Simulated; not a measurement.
YP:
```cif
data_P4Y4
_chemical_formula_sum 'P4 Y4'
_space_group_name_H-M_alt 'Fm-3m'
_space_group_IT_number 225
_space_group_name_Hall '-F 4 2 3'
_cell_length_a 5.67010
_cell_length_b 5.67010
_cell_length_c 5.67010
_cell_angle_alpha 90.000
_cell_angle_beta 90.000
_cell_angle_gamma 90.000
loop_
_atom_site_label
_atom_site_type_symbol
_atom_site_symmetry_multiplicity
_atom_site_Wyckoff_symbol
_atom_site_fract_x
_atom_site_fract_y
_atom_site_fract_z
_atom_site_occupancy
P1 P 4 a 0.00000 0.00000 0.00000 1
Y1 Y 4 b 0.50000 0.50000 0.50000 1
```
(The calculation used a cell of 2 atoms; values per cell refer to that cell.)

This is the PBE-relaxed structure.

All from PBE in a plane-wave PAW code, unless another level is named. Estimate the electronic character.

metallic (no gap).

Give the formation energy from the elements (no fitted shifts).

-1.67 eV/atom.

Predict the density of states at the Fermi level.

0.10 states/eV per atom (mean over ±0.08 eV).

The workflow started from an entry of the Crystallography Open Database (COD). Whether it is the stable phase at ambient conditions was not checked. The cell was relaxed with PBE under the symmetry of its start; its stability against distortions is not shown here. The run is not spin-polarised. The references are the lowest solids computed at this level, not always the standard phases. Spin–orbit coupling is left out wherever it is not named.

Potentials: the later of the program's two PAW sets.
